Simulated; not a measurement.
The relaxed structure here is a generated cell of Bi2Se3: the first start was made by a random draw of sites in a space group, and the end was not matched to a known phase here, so it may be hypothetical. Known forms of Bi2Se3 include space group No. 166.

The end point of a relaxation of Bi$_{2}$Se$_{3}$. Space group Pn-3m (No. 224). Computed with PBE (plane waves to 420 eV, PAW, scalar-relativistic).

```cif
data_Bi4Se6
_chemical_formula_sum 'Bi4 Se6'
_space_group_name_H-M_alt 'P 1'
_space_group_IT_number 1
_cell_length_a 6.96300
_cell_length_b 6.96300
_cell_length_c 6.96300
_cell_angle_alpha 90.000
_cell_angle_beta 90.000
_cell_angle_gamma 90.000
loop_
_space_group_symop_operation_xyz
  'x, y, z'
loop_
_atom_site_label
_atom_site_type_symbol
_atom_site_fract_x
_atom_site_fract_y
_atom_site_fract_z
_atom_site_occupancy
Bi1 Bi 0.25000 0.25000 0.25000 1
Bi2 Bi 0.75000 0.75000 0.25000 1
Bi3 Bi 0.75000 0.25000 0.75000 1
Bi4 Bi 0.25000 0.75000 0.75000 1
Se1 Se 0.00000 0.50000 0.50000 1
Se2 Se 0.50000 0.00000 0.50000 1
Se3 Se 0.50000 0.50000 0.00000 1
Se4 Se 0.00000 0.50000 0.00000 1
Se5 Se 0.50000 0.00000 0.00000 1
Se6 Se 0.00000 0.00000 0.50000 1
```

```yaml
volume_per_atom: 33.76 Å³
band_gap: zero (metallic)
Density of states at the Fermi level: about 0.44 states/eV/atom (0.05 eV Fermi–Dirac broadening, 7×7×7 k-mesh)
shortest_distances: Bi–Se 3.02 Å; Se–Se 3.48 Å
k-mesh: 7×7×7
```

Band energies at high-symmetry points (eV from the Fermi level; labels of this space group; no spin-orbit coupling), from −5 eV up to 5.0 eV:

```tsv
point	energies
Γ	-4.66 -4.66 -4.66 -3.51 -3.51 -3.51 -2.40 -2.40 -2.40 -1.41 -1.41 -1.41 -1.17 -1.17 -1.17 -1.04 0.19 0.19 0.19 1.40 1.40 1.41 1.41 1.41 3.26 3.26 3.26 3.50 4.16 4.16 4.16
X	-4.63 -4.63 -3.69 -3.69 -2.93 -2.93 -2.75 -2.75 -2.67 -2.67 -1.75 -1.75 -1.23 -1.23 -0.34 -0.34 0.00 0.00 0.22 0.22 1.79 1.79 2.02 2.02 2.90 2.90 2.99 2.99 3.49 3.49
M	-3.77 -3.77 -3.46 -3.46 -3.35 -3.35 -3.23 -3.23 -3.09 -3.09 -1.47 -1.47 -1.10 -1.10 -0.66 -0.66 -0.57 -0.57 0.70 0.70 1.64 1.64 2.46 2.46 2.76 2.76 3.16 3.16 3.57 3.57
R	-4.23 -3.38 -3.38 -3.38 -3.29 -3.29 -3.10 -3.10 -3.10 -1.87 -1.87 -1.87 -1.76 -1.76 -0.76 -0.76 -0.76 -0.29 0.06 0.06 0.06 2.77 3.11 3.11 3.16 3.16 3.16 3.92 3.92 3.92 4.96
```

No spin polarisation in the result.

The run could not lose the symmetry of its start: the end is stationary, and may be a saddle point rather than a minimum.

All atoms sit on sites fixed by symmetry, so only the cell could relax.
